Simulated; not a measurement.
Ba$_{2}$TaBiO$_{6}$ (space group Fm-3m)

```
Ba2TaBiO6
1.0
    0.00000     4.24834     4.24834
    4.24834     0.00000     4.24834
    4.24834     4.24834     0.00000
Ba Ta Bi O
2 1 1 6
Cartesian
  2.12417   2.12417   2.12417
  6.37251   6.37251   6.37251
  4.24834   4.24834   4.24834
  0.00000   0.00000   0.00000
  6.21430   4.24834   4.24834
  2.28238   4.24834   4.24834
  4.24834   6.21430   4.24834
  4.24834   2.28238   4.24834
  4.24834   4.24834   6.21430
  4.24834   4.24834   2.28238
```

A phonon eigenvector at Γ is frozen into this cell: atom i moves by Q times the vector below, so Q is the largest atomic displacement, in Å. The cell is held. It is one choice among 3 degenerate patterns.

```csv
atom,x,y,z
O7,0.000,0.000,-1.000
O8,0.000,0.000,1.000
O9,0.000,1.000,0.000
O10,0.000,-1.000,0.000
```

Atoms not listed stay in place.

Level of theory: LDA (plane waves to 420 eV, PAW, scalar-relativistic). k mesh 7×7×7 (Γ-centred), fixed occupations. Ba2TaBiO6 is run without spin polarisation. Ba2TaBiO6 was relaxed with its symmetry unable to fall. Spin-orbit coupling is left out, though Bi and Ta are heavy. This structure of Ba2TaBiO6 comes from the Materials Project and wasn't matched to a measured cell, so whether it has been observed is unchecked. ΔE is measured from the undisplaced structure.

```csv
Q (Å),ΔE (meV/cell)
-0.660,286
-0.550,-74
-0.440,withheld
-0.330,-189
-0.220,-110
-0.110,-32
0.000,0
0.110,-32
0.220,-110
0.330,-189
0.440,withheld
0.550,-74
0.660,286
```

Fit an even polynomial form (powers 2, 4, 6) to the given rows and predict ΔE at Q = -0.440.

Least squares on the 11 given rows: ΔE = (-2683)·Q² + (8964)·Q⁴ + (-2978)·Q⁶, in meV/cell with Q in Å; root-mean-square residual 0.6 meV/cell. At -0.440 the fit gives -205 meV/cell; the calculation gives -204 meV/cell, so the interpolation is off by -1 (-0.5 %). The quadratic term alone would give -519 meV/cell: it is negative, as the undisplaced cell is unstable along this move.

(A displaced cell: forces are minus the slopes of the energy, force constants its curvatures, and phonons follow from these.)
